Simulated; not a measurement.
# ThP (zincblende structure)

Level of theory: DFT, LDA, scalar-relativistic, no spin polarisation; plane waves to 420 eV with PAW datasets, Γ-centred 8×8×8 mesh, 0.05 eV Gaussian smearing; PAW files: the program's generated set soft_2.

```cif
data_structure
_symmetry_space_group_name_H-M 'F-43m'
_symmetry_Int_Tables_number 216
_cell_length_a 6.3393
_cell_length_b 6.3393
_cell_length_c 6.3393
_cell_angle_alpha 90.000
_cell_angle_beta 90.000
_cell_angle_gamma 90.000
_cell_volume 254.75
loop_
_atom_site_label
_atom_site_type_symbol
_atom_site_symmetry_multiplicity
_atom_site_Wyckoff_symbol
_atom_site_fract_x
_atom_site_fract_y
_atom_site_fract_z
_atom_site_occupancy
Th1 Th 4 a 0.00000 0.00000 0.00000 1
P1 P 4 d 0.25000 0.25000 0.75000 1
```

This is a trial structure; measured cells of the compound in the Crystallography Open Database are in space group Fm-3m (rock salt).

The cell above was scaled in volume, its shape and atoms being fixed by the lattice's symmetry. Energies are counted from the cell above.

| V (Å³/atom) | ΔE (meV/atom) | P (GPa) |
| --- | --- | --- |
| 30.57 | 12.8 | 3.3 |
| 31.21 | 3.1 | 1.6 |
| 31.84 | 0.0 | 0.0 |
| 32.48 | 2.9 | -1.4 |
| 33.12 | 11.2 | -2.7 |

Question: What do the points give for the equilibrium volume, the bulk modulus and its pressure derivative (third-order Birch–Murnaghan)?

Answer: V0 = 31.85 Å³/atom, B0 = 75 GPa, B0′ = 3.7.

B0·V0 = 75.3 GPa × 31.85 Å³ = 14.97 eV/atom sets the scale: near the minimum ΔE ≈ ½ B0 V0 x², with x = V/V0 − 1, and a pressure of 0.8 GPa squeezes the volume by about 1 %. At the ends of the curve: x = −4.0 % predicts 12.0 meV/atom and the run gives 12.8; x = +4.0 % predicts 11.9 meV/atom and the run gives 11.2. The curve is steeper than the parabola on the compressed side and flatter on the expanded side: the bulk modulus rises with pressure.

These numbers lack spin–orbit coupling. The cell is a metal with an odd number of electrons, and spin polarisation wasn't tried.

Time and hardware: 5 of the runs behind this (LDA single point; inputs of 2 atoms) needed 1.7 to 8.3 s of wall time each (median 1.7 s), on 4 threads of Arm Neoverse N1. Launch command: `dft run input.yaml --threads 4 --pin off --max-ram 4096MiB --backend cpu --events-out ev --progress --plain --runs-dir out`. The hosts were shared with other jobs. The program was a development build.
